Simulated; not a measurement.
HfS$_{2}$ (CdI2 type)

```
HfS2
1.0
    3.63033     0.00000     0.00000
   -1.81516     3.14395     0.00000
    0.00000     0.00000     5.87901
Hf S
1 2
Direct
  0.00000   0.00000   0.00000
  0.33333   0.66667   0.24460
  0.66667   0.33333   0.75540
```

In this cell atom 1 (Hf, nearest neighbour S at 2.542 Å; its periodic images, 3.6 Å or more away, move with it) is moved by u·(0.707, 0.707, 0.000) + v·(0.000, 0.000, 1.000); the rest is frozen.

All values below come from r2SCAN+rVV10 (plane waves to 500 eV, PAW, scalar-relativistic). k mesh 8×8×5 (Γ-centred), Fermi-Dirac smearing 0.05 eV. Energies are smeared free energies. Points where atoms come too close for the PAW data are left out (x in tables, blank in figures). HfS2 is run without spin polarisation. HfS2 was relaxed with its symmetry unable to fall. Spin-orbit coupling is left out, though Hf is heavy. The zero of ΔE is the undisplaced structure. Axes are in Å.

**Question.** Give the computed ΔE (meV/cell) at all points of the grid u = -0.380, -0.253, -0.127, 0.000, 0.127, 0.253, 0.380 by v = -0.380, -0.253, -0.127, 0.000, 0.127, 0.253, 0.380.

**Answer.** ΔE (meV/cell), with u across and v down:

```csv
v \ u,-0.380,-0.253,-0.127,0.000,0.127,0.253,0.380
-0.380,1856,1484,1255,1173,1273,1624,x
-0.253,1046,751,585,529,597,843,x
-0.127,571,306,173,133,179,352,724
0.000,460,171,37,0,37,171,460
0.127,724,352,179,133,173,306,571
0.253,x,843,597,529,585,751,1046
0.380,x,1624,1273,1173,1255,1484,1856
```

(A displaced cell: forces are minus the slopes of the energy, force constants its curvatures, and phonons follow from these.)
